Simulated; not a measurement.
KNbO₃ (tetragonal-perovskite type, space group P4mm)

```xyz
5
Lattice="3.9694 0.0000 0.0000 0.0000 3.9694 0.0000 0.0000 0.0000 4.0684" Properties=species:S:1:pos:R:3 pbc="T T T"
Nb     1.9847     1.9847     1.8257
K      0.0000     0.0000     3.7992
O      1.9847     1.9847     3.6843
O      1.9847     0.0000     1.6636
O      0.0000     1.9847     1.6636
```

In each cell atom 1 (Nb, nearest neighbour O at 1.859 Å; its periodic images, 4.0 Å or more away, move with it) moves by s·(0.707, 0.707, 0.000) (along Cartesian [110]), the rest being held.

All values below come from PBEsol (plane waves to 420 eV, PAW, scalar-relativistic). k mesh 7×7×7 (Γ-centred), Fermi-Dirac smearing 0.05 eV. Energies are smeared free energies. Left out: 4 of 11 points, with atoms too close for the PAW data. KNbO3 is run without spin polarisation. KNbO3 was relaxed with its symmetry unable to fall. The PAW data are the program's earlier set. This is a high-temperature form of KNbO3. The zero of ΔE is the undisplaced structure.

Successive frames, forces in eV/Å:

```tsv
frame	ΔE (meV/cell)	F on Nb1	F on K2	F on O3	F on O4	F on O5
s = -0.112 Å	6	(0.170, 0.170, -0.068)	(-0.164, -0.164, 0.001)	(-0.039, -0.039, 0.057)	(0.034, -0.002, 0.005)	(-0.002, 0.034, 0.005)
s = 0.000 Å	0	(0.000, 0.000, -0.001)	(0.000, 0.000, 0.000)	(0.000, 0.000, 0.001)	(0.000, 0.000, 0.000)	(0.000, 0.000, 0.000)
s = 0.112 Å	6	(-0.170, -0.170, -0.068)	(0.164, 0.164, 0.001)	(0.039, 0.039, 0.057)	(-0.034, 0.002, 0.005)	(0.002, -0.034, 0.005)
```

**Question.** What are the energy and the forces in the next frame, s = 0.224 Å?

**Answer.** ΔE (meV/cell) = 97.

```csv
atom,Fx,Fy,Fz
Nb1,-1.137,-1.137,-0.171
K2,0.339,0.339,0.006
O3,0.133,0.133,0.182
O4,0.005,0.659,-0.008
O5,0.659,0.005,-0.008
```

(For displaced atoms, the force is minus the slope of the energy, and its curvature is a force constant, which sets phonon frequencies.)
